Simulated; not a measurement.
ZnSnN2:
```xyz
4
Lattice="1.5838 0.9144 5.1502 -1.5838 0.9144 5.1502 0.0000 -1.8288 5.1502" Properties=species:S:1:pos:R:3 pbc="T T T"
Zn     0.0000     0.0000     0.0000
Sn     0.0000     0.0000     7.7253
N      0.0000     0.0000    11.6429
N      0.0000     0.0000     3.8076
```

Relaxed with r²SCAN. Special points in fractions of this cell's reciprocal vectors: Γ (0.000, 0.000, 0.000); T (0.500, 0.500, 0.500); H2 (0.812, 0.188, 0.500); H0 (0.500, -0.188, 0.188); L (0.500, 0.000, 0.000); S0 (0.344, -0.344, 0.000); S2 (0.656, 0.000, 0.344); F (0.500, 0.000, 0.500).

**Question.** List the band energies nearest the valence-band maximum at these points for DFT-r²SCAN with PAW potentials.

**Answer.** In eV from the valence-band maximum; about four levels below and three above (degenerate sets whole), none deeper than 8.9 eV; points with the same levels are listed once.

```csv
k,below,above
Γ,-1.03 -1.03 -0.84 -0.19 -0.19,1.19 4.03 8.98
T,-0.66 -0.66 -0.61 -0.61,3.67 4.35 8.44
H2,-4.18 -3.56 -1.53 -1.47,4.54 5.11 7.90
L,-2.67 -2.67 -2.19 -1.35,3.65 4.81 7.66
S0,-4.76 -3.40 -1.75 -1.37,4.37 5.78 7.49
F,-3.23 -2.91 -0.12 -0.04,1.29 4.25 8.22
```

Space group R-3m. The start of the workflow was typed in or built on a structure type; neither database checked (COD, Materials Project) lists it. Its standing as an ambient phase is unchecked. The cell was relaxed with r²SCAN under the symmetry of its start; whether a distortion lowers the energy is not shown. Its formation energy is positive at this level, so the cell may be metastable or incomplete. Scalar-relativistic: spin–orbit coupling is off unless named, which matters more the heavier the elements.

Potentials: the earlier of the program's two PAW sets. The files were generated under PBE; for other functionals the program regenerates the frozen cores, and for LDA and PBEsol the local potential too.
